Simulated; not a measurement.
The relaxed structure here is a generated cell of Rh: the first start was made by placing the elements on the sites of a structure type, and the end was not matched to a known phase here, so it may be hypothetical. Known forms of Rh include space group No. 225.

A relaxed structure of Rh. Space group P6₃/mmc (No. 194), hcp (Mg type). These are r2SCAN (plane waves to 500 eV, PAW, scalar-relativistic) values and carry that method's errors.

```cif
data_Rh2
_chemical_formula_sum 'Rh2'
_space_group_name_H-M_alt 'P 1'
_space_group_IT_number 1
_cell_length_a 2.70213
_cell_length_b 2.70213
_cell_length_c 4.35490
_cell_angle_alpha 90.000
_cell_angle_beta 90.000
_cell_angle_gamma 120.000
loop_
_space_group_symop_operation_xyz
  'x, y, z'
loop_
_atom_site_label
_atom_site_type_symbol
_atom_site_fract_x
_atom_site_fract_y
_atom_site_fract_z
_atom_site_occupancy
Rh1 Rh 0.33333 0.66667 0.25000 1
Rh2 Rh 0.66667 0.33333 0.75000 1
```

```json
{
  "volume_per_atom": "13.77 Å³",
  "density": "12.41 g/cm³",
  "band_gap": "no gap (metallic)",
  "Density of states at the Fermi level": "about 1.6 states/eV/atom (0.05 eV Fermi–Dirac broadening, 20×20×11 k-mesh)",
  "shortest_distances": "Rh–Rh 2.68 Å",
  "k-mesh": "20×20×11"
}
```

No spin polarisation in the result.

The run could not lose the symmetry of its start: the end is stationary, and may be a saddle point rather than a minimum.

It was reached from a disturbed copy of a P6/mmm (No. 191) cell (AFLOW prototype A_hP1_191_a (A_f, as in Sn)), against which it lies -0.46 eV/atom.
